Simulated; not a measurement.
# HfN: one input, then a changed one

The geometry is COD entry 1539063, unchecked; take it as a test cell. The listed cell was then made from it by scaling, straining or moving an atom.

First run: DFT, r2SCAN, all-electron LAPW, scalar-relativistic.

Command: `dft run input.yaml --threads 1 --pin off --max-ram 2048MiB --backend cpu --events-out ev --progress --plain --runs-dir out` The run took 17 s on 1 thread of Arm Neoverse V1, with other jobs on the host, peak memory 0.4 GiB.

```yaml
crystal:
  lattice:
    - [0.0, 2.2887270932, 2.2887270932]
    - [2.2887270932, 0.0, 2.2887270932]
    - [2.2887270932, 2.2887270932, 0.0]
  atoms:
    - { symbol: Hf, position: [0.0, 0.0, 0.0] }
    - { symbol: "N", position: [0.5, 0.5, 0.5] }
kpoints:
  mp_grid: { grid: [10, 10, 10] }
scf:
  occupations: { method: fermi_dirac, width: 0.03 }
hamiltonian:
  xc: r2scan
  pseudopotentials: { kind: all_electron, lapw: { basis_error: 0.001 } }
output:
  forces: true
  stress: true
  eigenvalues: true
```

Result: converged; pressure -8.95 GPa; 9 SCF iterations.

Spin polarisation is left out, and whether a magnetic state lies lower isn't shown here.

No spin–orbit coupling, which matters for the heavy atoms here.

The input is then changed:

```diff
@@ -8,5 +8,5 @@
     - { symbol: "N", position: [0.5, 0.5, 0.5] }
 kpoints:
-  mp_grid: { grid: [10, 10, 10] }
+  mp_grid: { grid: [10, 10, 10], shift: [0.5, 0.5, 0.5] }
 scf:
   occupations: { method: fermi_dirac, width: 0.03 }
@@ -14,4 +14,5 @@
   xc: r2scan
   pseudopotentials: { kind: all_electron, lapw: { basis_error: 0.001 } }
+  dispersion: d3bjatm
 output:
   forces: true
```

Question: What does the second run give?

Answer: It converged; pressure -10.49 GPa; 8 SCF iterations.

The results part of its log:

```
SCF 1 converged in 8 iterations: F = -411789.666274 eV  dr2 = 1.26e-8
SCF converged after 8 iterations
Free energy (F): -411789.666274 eV
Harris-Foulkes:  -411789.666274 eV  (|F-HF|=5.66e-8)
Internal energy: -411789.664606 eV  (E = F + TS)
E sigma→0 (E₀):  -411789.665440 eV
Entropy (-TS):   -0.001667 eV (-0.834 meV/atom)
Fermi energy:    23.440200 eV
--- Per-component energies (eV) ---
  E_band       = -4552.951983
  E_kinetic    = 457956.314338
  E_xc         = -8652.147980
  E_electrostatic = -861093.546778  (all electrons and nuclei)
  E_disp       = -0.284188  (pairwise vdW)
  E_smearing   = -0.001667  (= −TS)
  E_closure    = 0.000000  (closes the sum)
  Σ components = -411789.666274   (vs F -411789.666274, Δ=0.00e0)
  Basis errors (estimates in eV, not in F): energy 5.8e-4 per atom: plane waves 5.3e-4 (4.3e-4 summed), levels above the bands 2.1e-138, relativity 6.3e-7, radial functions 4.4e-5, core shells 3.9e-7; eigenvalues (radial functions only) 5.6e-6; not estimated: angular momenta, meshes, grids; target (lapw.basis_error) 1.0e-3; muffin-tin radii N 0.969 Å, Hf 1.319 Å
--- Forces (eV/Å), atoms counted from 1 ---
  atom   1  Hf    -0.00000000     0.00000000    -0.00000000
  atom   2  N      0.00000000     0.00000000     0.00000000
  max |Σ_I F_I| component: 5.00e-30 eV/Å
--- Stress (GPa, compression-positive) ---
      -10.490372       0.703421       0.703421
        0.703421     -10.490372       0.703421
        0.703421       0.703421     -10.490372
  P = ⅓ Tr σ = -10.4904 GPa (-104.904 kbar)
--- Band table (eV; the first three rows and the last of 110) ---
  k-point 0: bands = ["-359.2203", "-358.2198", "-358.2198", "-358.2189", "-182.7223", "-182.7223", "-182.7181", "-182.7181", "-182.7178", "-41.4492", "-9.2185", "-9.2036", "-9.2036", "5.0115", "10.1099", "10.1119", "10.1119", "10.1406", "10.2274", "10.2274", "10.2274", "19.8794", "19.9956", "19.9956", "23.1652", "23.1722", "23.1722", "25.2870", "25.5430", "25.5430"]
  k-point 1: bands = ["-359.2203", "-358.2198", "-358.2198", "-358.2189", "-182.7223", "-182.7223", "-182.7181", "-182.7181", "-182.7178", "-41.4427", "-9.3263", "-9.2245", "-9.2056", "5.2743", "10.1166", "10.1188", "10.1235", "10.1464", "10.2181", "10.2208", "10.2279", "18.7803", "19.2654", "19.5974", "23.3217", "23.3838", "23.8783", "25.6364", "26.5414", "26.7324"]
  k-point 2: bands = ["-359.2203", "-358.2198", "-358.2198", "-358.2189", "-182.7223", "-182.7223", "-182.7181", "-182.7181", "-182.7178", "-41.4288", "-9.5540", "-9.2503", "-9.2215", "5.8454", "10.1341", "10.1422", "10.1465", "10.1607", "10.2014", "10.2058", "10.2286", "17.2099", "18.3020", "18.6473", "23.7107", "24.1387", "24.8599", "26.9945", "28.1422", "28.5084"]
  k-point 109: bands = ["-359.2203", "-358.2198", "-358.2198", "-358.2189", "-182.7223", "-182.7223", "-182.7181", "-182.7181", "-182.7178", "-41.3959", "-10.0036", "-9.3316", "-9.2870", "7.1639", "10.1607", "10.1655", "10.1858", "10.2040", "10.2075", "10.2232", "10.3168", "14.5881", "17.0697", "17.0951", "26.0903", "26.3917", "26.8895", "29.0144", "31.7203", "31.9614"]
```
